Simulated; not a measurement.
Values for one crystal, relaxed and computed with PBEsol in a plane-wave PAW code; other levels are named.

```yaml
volume_per_atom: 14.13 Å³
electronic_character: metallic (no gap)
Formation energy from the elements (no fitted shifts): -1242 meV/atom
Pressure derivative B′: 4.5
Gap with spin–orbit coupling: none (metallic)
Density of states at the Fermi level: 0.16 states/eV per atom (mean over ±0.08 eV)
Bulk modulus (Birch–Murnaghan fit): 204 GPa
```

### Question
Which of these materials gives this?
A. BiB, P6_222 (B on 3c, Bi on 3d)
B. Ge2Pt, Pnnm (Ge on 4g, Pt on 2a)
C. Mn3RhN, anti-perovskite
D. La2WN4, I4/mmm (La on 4e, W on 2a, N on 4e, N on 4c)

### Answer
D, La2WN4, I4/mmm (La on 4e, W on 2a, N on 4e, N on 4c)

The start of the workflow was typed in or built on a structure type; neither database checked (COD, Materials Project) lists it. Whether it is the stable phase at ambient conditions was not checked. The PBEsol relaxation kept the symmetry of its start; whether a distortion lowers the energy is not shown. The workflow began spin-polarised and lost its moments. The cell computed holds one magnetic atom, so no antiferromagnetic order was within reach. The references are the lowest solids computed at this level, not always the standard phases (solids in place of the gases). Spin–orbit coupling is left out wherever it is not named.

Potentials: the later of the program's two PAW sets.
